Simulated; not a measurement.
Electric field gradients in Na8TiAs4

The cell is a Materials Project structure (computed, not necessarily an observed phase).

Space group Fd-3m:1 (No. 227); a = 13.7184 Å.

| site | Wyckoff | site symmetry | x | y | z |
| --- | --- | --- | --- | --- | --- |
| Na1 | 16c | .-3m | 0.3750 | 0.3750 | 0.1250 |
| Na5 | 48f | 2.mm | 0.4708 | 0.2500 | 0.7500 |
| Ti | 8a | -43m | 0.7500 | 0.7500 | 0.2500 |
| As | 32e | .3m | 0.6449 | 0.6449 | 0.3551 |

One atom of each set is listed; the run and its k-mesh use a cell of 26 atoms with edges of 9.70, 9.70, 9.70 Å.

Method: Kohn–Sham DFT, PBE, plane waves and PAW, scalar-relativistic, 420 eV cutoff, Γ-centred 4×4×4 k-points, Fermi–Dirac smearing 0.02 eV.

C_Q = eQV_zz/h, which is 24.18 MHz for Q = 1 b and V_zz = 10²¹ V/m²; η = (V_xx − V_yy)/V_zz.

²³Na: I = 3/2, Q = 104.0 mb; 49Ti: I = 7/2, Q = 247.0 mb; As-75: I = 3/2, Q = 311.0 mb. Q values from Pyykkö, Mol. Phys. 116, 1328 (2018).

Problem. Which values are expected at the nuclei?

Solution. 

```tsv
site	atoms	first shell	V_zz (10²¹ V/m²)	η	C_Q (MHz)
Na1	4	2 Ti at 2.97 Å, 6 As at 3.18 Å; also 6 Na at 3.22 Å	-0.65	0.00	-1.63
Na5	12	4 As at 3.00–3.14 Å; also 6 Na at 3.22–3.48 Å	-0.80	0.53	-2.01
Ti	2	4 As at 2.50 Å	0.00	–	0
As	8	1 Ti at 2.50 Å; also 9 Na at 3.00–3.18 Å	-4.91	0.00	-36.9
```

An axis of threefold or higher order runs through Na1 and As, so V_zz lies along it and η is zero. Ti sits on a cubic site, where every gradient vanishes.

Hardware: 1 thread of Intel Xeon 6975P-C (Granite Rapids) (x86_64; 44 cores open to the job, memory cap 2.5 GiB, no GPU), a shared host with a load of 0.4 a core. Wall time 45 s, CPU time 45 s, peak memory 1.4 GiB.
